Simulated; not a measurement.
A vibration from a frozen displacement in HfPt

These are results of an electronic-structure code, DFT PBE, scalar-relativistic, plane waves, PAW, not measurements. Cutoff 420 eV, Γ-centred 14×14×14 k-points, Gaussian smearing of 0.15 eV. Spin–orbit coupling is left out, which matters for the heavy elements here. No spin polarisation. Energies are free energies at this smearing, counted from the undisturbed cell; pressure is positive in compression.

The undisturbed cell (as given, not relaxed at this level; it stands at 21.1 GPa, and it needn't be the usual structure):

```yaml
crystal:
  lattice:
    - [3.23000, 0.00000, 0.00000]
    - [0.00000, 3.23000, 0.00000]
    - [0.00000, 0.00000, 3.23000]
  atoms:
    - { symbol: Hf, position: [0.00000, 0.00000, 0.00000] }
    - { symbol: Pt, position: [0.50000, 0.50000, 0.50000] }
```

Every Pt atom is moved by x along the Cartesian unit vector (0.000, 1.000, 0.000); the cell and all other atoms stay fixed. The cell's volume is 33.70 Å³; the moved atoms weigh 195.084 u together and the others 178.490 u.

```csv
x (Å),ΔE (meV/cell),total force on the moved atoms along the move (eV/Å),pressure (GPa)
-0.1000,31.89,0.6393,21.8477
-0.0500,7.96,0.3185,21.2957
0.0000,0.00,0.0000,21.1122
0.0250,1.99,-0.1592,21.1585
0.0750,17.92,-0.4784,21.5257
```

What frequency belongs to this motion?

The force constant is k = −dF/dx = 6.369 eV/Å², from the parabola through x = -0.0500, 0 and 0.0250. In every cell the moved atoms swing against the rest, so the mass is μ = m₁m₂/(m₁ + m₂) = 93.209 u, and ν̃ = 521.5 cm⁻¹ × √(|k|/μ) = 136 cm⁻¹, at this cell's pressure of 21.1 GPa. To first order in x, and within 1 %, the force on every atom lies along the move and, within each of the two groups, in proportion to the atom's mass, so this is itself a mode at the zone centre of this cell.

How far does the harmonic law reach?

At x = -0.100 Å, kx²/2 = 31.84 meV against the computed 31.89 meV (+0.1 %): the well is still close to harmonic there.

In a metal these slopes depend on the k mesh and the smearing.

Cost: 5 of the runs behind this (PBE single point; inputs of 2 atoms) took 3.2 to 10 s of wall time each (median 9.8 s), on one thread (processor not recorded). The program was a development build.
